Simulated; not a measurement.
Question: Each is relaxed and computed with an electronic-structure code at the r²SCAN level (PAW). Which is the only metal?
(A) SiO2, I-42d (Si on 4a, O on 8d)
(B) BaHI, P4/nmm (Ba on 2c, H on 2a, I on 2c)
(C) BiClO, P4/nmm (Bi on 2c, Cl on 2c, O on 2a)
(D) LaSiRu, P4/nmm (La on 2c, Si on 2c, Ru on 2a)

Answer: D, LaSiRu, P4/nmm (La on 2c, Si on 2c, Ru on 2a). LaSiRu: metal; BaHI: gap 3.19 eV (direct); SiO2: gap 6.56 eV (direct); BiClO: gap 2.99 eV (indirect). Not the usual ambient phase: SiO2, I-42d (Si on 4a, O on 8d). Standing as an ambient phase not checked: LaSiRu, P4/nmm (La on 2c, Si on 2c, Ru on 2a); BaHI, P4/nmm (Ba on 2c, H on 2a, I on 2c); BiClO, P4/nmm (Bi on 2c, Cl on 2c, O on 2a). Weakly bound layers, chains or molecules computed without a dispersion correction, so cells and soft constants are ill determined: BiClO, P4/nmm (Bi on 2c, Cl on 2c, O on 2a). All cells were relaxed under the symmetry of their starts (and spin orders); stability against distortions was not tested throughout. Rows with no word on spin ran without spin polarisation. Spin–orbit coupling is left out wherever it is not named.

Potentials: the later of the program's two PAW sets.
